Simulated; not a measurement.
CF4 on a (110) slab of Ta (Im-3m (No. 229)), 3 planes, outer planes Ta (top) and Ta (bottom), 1 a cell of 30.5 Å², relaxed and still whole (its atoms last):

```xyz
17
Lattice="5.6897 0.0000 0.0000 -1.8966 5.3643 0.0000 0.0000 0.0000 24.7644" Properties=species:S:1:pos:R:3 pbc="T T T"
Ta    0.9483    1.3411    8.0000
Ta    0.0000    4.0232    8.0000
Ta    3.7931    1.3411    8.0000
Ta    2.8448    4.0232    8.0000
Ta    1.8982    2.6814   10.2710
Ta    2.8467   -0.0007   10.2712
Ta   -0.9464    2.6814   10.2710
Ta    0.0018   -0.0009   10.2707
Ta    2.8452    4.0245   12.5397
Ta    3.7934    1.3423   12.5401
Ta    0.0002    4.0239   12.5402
Ta    0.9481    1.3416   12.5395
F     2.0481    3.1319   18.1282
C     1.9401    3.0482   16.7990
F     2.2943    1.8228   16.4013
F     0.6757    3.2854   16.4363
F     2.7457    3.9549   16.2338
```

The calculation used DFT PBE+D3(BJ), scalar-relativistic, plane waves, PAW. Cutoff 420 eV; k points 4×4×1 on the computed 17-atom cell (Γ-centred); Gaussian smearing, width 0.10 eV; no spin polarisation. The cell repeats along c with a dipole correction in the vacuum.

It binds with 0.17 eV a molecule against the clean slab and the free molecule (no zero-point or thermal terms); its shortest contact is F–Ta 3.70 Å. Take first-order desorption with no barrier to adsorption, no reaction on the face and an assumed prefactor of 10^13 s⁻¹.

Task: How long does a molecule stay at 400 K?

Result: τ = ν⁻¹·exp(E/k_BT) with k_BT = 0.0345 eV: E/k_BT = 4.9, so τ ≈ 1×10^-11 s. At about one hit a site a second (10⁻⁶ mbar) the coverage is near τ × 1 s⁻¹, so a layer needs more than atmospheric pressure.

Task: Where does its peak lie in a desorption experiment heated at 5 K/s?

Result: The peak obeys E/(k_B·T_p²) = (ν/β)·exp(−E/k_BT_p). Solving gives T_p ≈ 68 K (E/k_BT_p = 29.2). An error of 0.1 eV in E moves it by about 40 K, and larger molecules have larger prefactors, which lowers it.

Task: Is this physisorption or chemisorption?

Result: The tightest contact, F–Ta 3.70 Å, is 1.63 times the sum of covalent radii, and deformation and lateral interaction add up to -0.02 eV; about 0.01 e cross the plane between them. This is physisorption.

Wall times, where recorded: PBE+D3(BJ) cell relaxation, 3.4 s; PBE+D3(BJ) single point (3 runs, 5 to 17 atoms), 4.8 to 27 s each; PBE+D3(BJ) relaxation (5 runs, 5 to 17 atoms), 12 s to 12 min each. They ran on 4 threads of Arm Neoverse V1 or Arm Neoverse V2. Launch command of the longest: `dft run input.yaml --threads 4 --pin off --max-ram 10240MiB --backend cpu --events-out ev --progress --plain --runs-dir out`. The times give a sense of scale, and aren't a controlled comparison. The hosts were shared, so the times are rough. The program was a development build.
